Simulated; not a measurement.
Heat capacity per volume for small, fast devices

The energy that a pulse needs to warm a small volume, and the thermal time constant, scale with heat capacity per volume. The yardstick is α-quartz SiO2. A cube of 50 nm edge is warmed by 50 K from 300 K, with the heat capacity held at its 300 K value. All rows have a gap.

Computed with a plane-wave PAW program. C_V, highest phonon, zero-point energy, vibrational entropy: LDA, harmonic phonons over the whole zone; volume per atom: LDA, relaxed cell.

Runs started from generated or typed cells of the structure named: Mg2Ge; Mg2Si. No claim is made that these are known or stable phases: MoSeS (P-6m2, hP6). Magnetic at some levels of our runs and not at others: FeSi. Run without spin polarisation: FeSi. Spin–orbit coupling is left out unless named. LDA has no dispersion term, so the spacing of layers, chains or molecules in MoSeS (P-6m2, hP6) can be off by several percent.

Model: share of the Dulong–Petit value = C_V/24.94; C per volume = C_V/(0.6022 V); energy = C per volume × edge³ × ΔT, with 1 nm³ = 10⁻²¹ cm³.

FeSi (P2₁3) has C_V 20.5 J/(K·mol of atoms), volume per atom 10.42 Å³/atom, highest phonon 500 cm⁻¹, zero-point energy 59 meV/atom, vibrational entropy 18.4 J/(K·mol of atoms). That gives share of 3R: 100 × 20.5/24.94 = 82 %; heat capacity per volume: 20.5/(0.6022 × 10.42) = 3.267 J/(K·cm³); energy: 3.267 × 50³ × 50 × 10⁻⁶ = 20 fJ.

Mg2Si (Fm-3m) has C_V 22.4 J/(K·mol of atoms), volume per atom 20.44 Å³/atom, highest phonon 347 cm⁻¹, zero-point energy 42 meV/atom, vibrational entropy 25.6 J/(K·mol of atoms). That gives share of 3R: 100 × 22.4/24.94 = 90 %; heat capacity per volume: 22.4/(0.6022 × 20.44) = 1.820 J/(K·cm³); energy: 1.820 × 50³ × 50 × 10⁻⁶ = 11 fJ.

α-quartz SiO2, the reference, has C_V 14.9 J/(K·mol of atoms), volume per atom 12.23 Å³/atom, highest phonon 1233 cm⁻¹, zero-point energy 104 meV/atom, vibrational entropy 14.3 J/(K·mol of atoms). That gives share of 3R: 100 × 14.9/24.94 = 60 %; heat capacity per volume: 14.9/(0.6022 × 12.23) = 2.023 J/(K·cm³); energy: 2.023 × 50³ × 50 × 10⁻⁶ = 13 fJ.

Mg2Ge (anti-fluorite) has C_V 23.1 J/(K·mol of atoms), volume per atom 20.70 Å³/atom, highest phonon 337 cm⁻¹, zero-point energy 36 meV/atom, vibrational entropy 29.6 J/(K·mol of atoms). By the same steps, share of 3R 93 %, heat capacity per volume 1.853 J/(K·cm³), energy 12 fJ.

MoSeS (P-6m2, hP6) has C_V 21.8 J/(K·mol of atoms), volume per atom 18.15 Å³/atom, highest phonon 464 cm⁻¹, zero-point energy 47 meV/atom, vibrational entropy 24.7 J/(K·mol of atoms). By the same steps, share of 3R 87 %, heat capacity per volume 1.995 J/(K·cm³), energy 12 fJ.

RuSi (P2₁3) has C_V 21.4 J/(K·mol of atoms), volume per atom 12.68 Å³/atom, highest phonon 480 cm⁻¹, zero-point energy 51 meV/atom, vibrational entropy 22.4 J/(K·mol of atoms). By the same steps, share of 3R 86 %, heat capacity per volume 2.803 J/(K·cm³), energy 18 fJ.

Ranking by heat capacity per volume, lowest first: Mg2Si (1.820 ± 0.098) ≈ Mg2Ge (1.853 ± 0.10) ≈ MoSeS (P-6m2, hP6) (1.995 ± 0.11) ≈ α-quartz SiO2 (2.023 ± 0.11), RuSi (2.803 ± 0.15), FeSi (3.267 ± 0.18). The ± follows from allowances picked for this note (C_V 2 %, volume per atom 4 %, 3 % for the model), carried to first order and added in quadrature; ≈ joins neighbours closer than their two ± added in quadrature. At the edge of that rule, so that a last digit could turn the call: Mg2Ge and MoSeS (P-6m2, hP6). 2 of the 5 others clearly beat the reference on this figure.

Decision: Mg2Si, Mg2Ge cannot be told apart by heat capacity per volume and share first place. This holds for the figure and assumptions above, and the caveats below decide whether it survives in a device.

Constant-volume harmonic values; C_P is higher, by little in stiff crystals and by several percent in soft ones. Where several phases of a formula are at hand, those over 0.1 eV/atom above the lowest were not drawn (by r²SCAN where it compared them, else by the largest value; a layered or molecular lowest phase counts only with a dispersion term); other phases could lie lower still. The rows are a sample and no shortlist: familiar crystals first, some related and some not, whatever their agreement with measurement; tables with many equal figures were not kept. Limits of the draw: crystals with a gap; no unfamiliar magnets, and cubic perovskites only if shown or known to be stable. As a rule kept out of such tables: 4f compounds, open-shell compounds run without a Hubbard term, cells found unstable in the tests at hand, cells close to a higher symmetry, and runs set to a pressure or over 12 % in volume from the crystal's fullest run.
